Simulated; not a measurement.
A distorted cell of HgSe (zinc blende):

```
CELL_PARAMETERS angstrom
      0.00000     3.09174     3.09174
      3.09174     0.00000     3.09174
      3.09174     3.09174     0.00000
ATOMIC_POSITIONS crystal
  Se 0.25000 0.25000 0.25000
  Hg 0.85769 0.14231 0.85769
```

These are r2SCAN (plane waves to 500 eV, PAW, scalar-relativistic) values and carry that method's errors. k mesh 8×8×8 (Γ-centred), Fermi-Dirac smearing 0.05 eV. E stands for the smeared free energy. Compression counts positive. With partly filled bands, energies and forces of such displacements shift with the k mesh and the smearing. At this level the bands of HgSe touch or barely overlap. HgSe was relaxed with its symmetry unable to fall. Spin-orbit coupling is left out, though Hg is heavy.

### Question
Predict the force on every atom, in eV/Å.

### Answer
```json
[
 {"atom": "Se1", "Fx": "0.000", "Fy": "-2.358", "Fz": "0.000"},
 {"atom": "Hg2", "Fx": "0.000", "Fy": "2.358", "Fz": "0.000"}
]
```

### Question
Give the stress tensor in GPa and the pressure.

### Answer
```
   14.7      0.0    -14.9
    0.0      3.0      0.0
  -14.9      0.0     14.7
```
The pressure, a third of the trace, is 10.8 GPa.

### Question
In it atom 2 sits (0.000, -0.880, 0.000) Å away from its relaxed site. What is its energy relative to the relaxed cell?

### Answer
1012 meV/cell.

(For displaced atoms, the force is minus the slope of the energy, and its curvature is a force constant, which sets phonon frequencies.)
